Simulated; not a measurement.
Question: Each is relaxed and computed with PBE (plane waves, PAW). Which is the only metal?
A. BAs, rock salt
B. BN, Immm (B on 2a, N on 2b)
C. AgBr, rock salt
D. TePb, rock salt

Answer: A, BAs, rock salt. BAs: metal; BN: gap 3.83 eV; TePb: gap 0.83 eV (direct); AgBr: gap 0.69 eV (indirect). Constructed cells (a structure type filled with these elements, in neither database checked): BN, Immm (B on 2a, N on 2b), which relaxed to straight, well-separated chains of alternating B and N, so its gap is that of chains, not of a dense or layered BN. Typed or built starts, not in the databases checked: BAs, rock salt. Not the usual ambient phase: BAs, rock salt; BN, Immm (B on 2a, N on 2b). All cells were relaxed under the symmetry of their starts (and spin orders); stability against distortions was not tested throughout. Rows with no word on spin ran without spin polarisation. Scalar-relativistic: spin–orbit coupling is off unless named, which matters more the heavier the elements.

Potentials: the later of the program's two PAW sets.
